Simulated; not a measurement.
Ge (P6_3/mmc), relaxed and computed with several functionals (plane waves, PAW).

```tsv
functional	a (Å)	c (Å)	V (Å³/atom)	gap (eV)	B₀ by P(V) fit (GPa)	K_Hill (GPa)	G_Hill (GPa)	Θ_D (K)
r²SCAN	(withheld)	(withheld)	(withheld)	(withheld)	(withheld)	(withheld)	(withheld)	(withheld)
LDA	3.959	6.532	22.17	none	72.1	72.2	49.4	353
PBEsol	3.998	6.594	22.82	none	67.6	67.6	46.9	346
```

**Question.** Complete the blanks.

**Answer.** 
- r²SCAN, a (Å): 3.996
- r²SCAN, c (Å): 6.599
- r²SCAN, V (Å³/atom): 22.81
- r²SCAN, gap (eV): 0.09
- r²SCAN, B₀ by P(V) fit (GPa): 70.4
- r²SCAN, K_Hill (GPa): 71.6
- r²SCAN, G_Hill (GPa): 55.7
- r²SCAN, Θ_D (K): 376

Not the usual ambient phase: Ge, P6_3/mmc (Ge on 4f). All cells were relaxed under the symmetry of their starts (and spin orders); stability against distortions was not tested throughout. Spin–orbit coupling is left out wherever it is not named.

Potentials: the later of the program's two PAW sets.

The program is a plane-wave DFT code.
